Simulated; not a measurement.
AcS₂ (CdI2-type structure)

Computed with an electronic-structure code (plane waves, PAW, 600 eV cutoff): PBE, scalar-relativistic, no spin polarisation, 8×8×6 k-mesh, Gaussian smearing of 0.05 eV. The datasets are the program's generated set soft_2.

```yaml
crystal:
  lattice:
    - [4.63002, 0.00000, 0.00000]
    - [-2.31501, 4.00972, 0.00000]
    - [0.00000, 0.00000, 5.47135]
  atoms:
    - { symbol: Ac, position: [0.00000, 0.00000, 0.00000] }
    - { symbol: S, position: [0.33333, 0.66667, 0.24604] }
    - { symbol: S, position: [0.66667, 0.33333, 0.75396] }
```

This is a trial structure made by placing the elements on a prototype's sites, so it needn't be the stable form.

At this volume the pressure is -0.82 GPa; it isn't quite the equilibrium of this level of theory.

The cell has space group P-3m1 (read at 0.01 Å). In it the stress is -0.81, -0.81, -0.85, 0.00, 0.00, 0.00 GPa and the largest force component 0.003 eV/Å. Each change below starts from this cell, without further relaxation. Stress is in GPa, positive in compression, in the order xx, yy, zz, yz, xz, xy; energies are counted from the cell above and are free energies with the smearing's entropy, which match forces and stress in a metal.

Task: One atom was moved along a Cartesian axis, and these forces appeared. Which atom, and about how far?
| atom | Fx (eV/Å) | Fy | Fz |
| --- | --- | --- | --- |
| Ac1 | 0.000 | 0.000 | -0.191 |
| S2 | 0.000 | 0.000 | 0.092 |
| S3 | 0.000 | 0.000 | 0.098 |

Result: Atom 1 (Ac) is moved by 0.05 Å along z; the energy changes by 4.8 meV per cell.

Task: One atom was moved along a Cartesian axis, and these forces appeared. Which atom, and about how far?
```tsv
atom	Fx (eV/Å)	Fy	Fz
Ac1	0.121	0.008	-0.009
S2	-0.139	-0.008	0.005
S3	0.019	0.000	0.004
```

Result: Atom 2 (S) is moved by 0.05 Å along x; the energy changes by 3.5 meV per cell.

Task: What stress follows from an engineering strain of 3 % in xz, atoms carried along?

Result: -0.82, -0.79, -0.85, 0.01, -0.14, 0.38 GPa; the energy changes by 1.2 meV per cell. So small a shear stiffness is near an instability, and in a metal within what the mesh can shift.
```tsv
atom	Fx (eV/Å)	Fy	Fz
Ac1	0.000	0.000	0.000
S2	-0.135	-0.008	0.004
S3	0.135	0.008	-0.004
```
The change of the stress over the strain gives a clamped-atom stiffness of about 4.8 GPa for this component.
In a harmonic crystal the energy would rise by V(½Cε² − σ₀ε), with σ₀ the stress of the unstrained cell, = 1.4 meV, close to the run's value; the rest is anharmonic or numerical.

Task: What stress follows from an engineering strain of -2 % in xz, atoms carried along?

Result: -0.82, -0.80, -0.85, 0.01, 0.09, -0.25 GPa; the energy changes by 0.5 meV per cell. So small a shear stiffness is near an instability, and in a metal within what the mesh can shift.
```tsv
atom	Fx (eV/Å)	Fy	Fz
Ac1	0.000	0.000	0.000
S2	0.090	-0.004	0.000
S3	-0.090	0.004	0.000
```
The change of the stress over the strain gives a clamped-atom stiffness of about 4.5 GPa for this component.

Task: All atoms and the cell are disturbed at random:
```
CELL_PARAMETERS angstrom
4.59562 -0.01544 0.02789
-2.31118 4.03363 -0.01281
0.03296 0.00155 5.40148
ATOMIC_POSITIONS crystal
Ac 0.01285 0.00856 0.99202
S 0.35874 0.64899 0.25884
S 0.62841 0.34245 0.74915
```
Give the energy change, the stress and the forces.

Result: 157.1 meV per cell; stress -0.28, -0.03, -0.43, -0.04, -2.67, 2.45 GPa.
```
atom  Fx (eV/Å)      Fy      Fz
 Ac1     -0.578  -0.428   0.425
  S2     -0.356   0.179  -0.183
  S3      0.933   0.250  -0.242
```

Task: All atoms and the cell are disturbed at random:
```xyz
3
Lattice="4.5655 0.0425 0.0132 -2.2459 3.9946 -0.0578 0.0156 -0.0699 5.5172" Properties=species:S:1:pos:R:3 pbc="T T T"
Ac    0.0584   -0.0347    0.0133
S    -0.0845    2.6198    1.2782
S     2.3612    1.3821    4.1811
```
Give the energy change, the stress and the forces.

Result: 94.4 meV per cell; stress 0.36, 1.77, 0.21, 0.73, 1.39, -1.62 GPa.
```tsv
atom	Fx (eV/Å)	Fy	Fz
Ac1	-0.519	0.456	-0.168
S2	0.605	0.009	0.351
S3	-0.085	-0.465	-0.183
```

No spin–orbit coupling, a notable omission for heavy elements. The cell is a metal with an odd number of electrons, and spin polarisation wasn't tried. The structure is layered, and this functional has no dispersion term, so the layers' spacing is poorly fixed, often too long, and so is what hangs on it.

Time and hardware: 7 timed runs behind this (PBE single point; inputs of 3 atoms) needed 23 to 83 s of wall time each (median 80 s), on 2 threads (processor not recorded). The program was a development build.
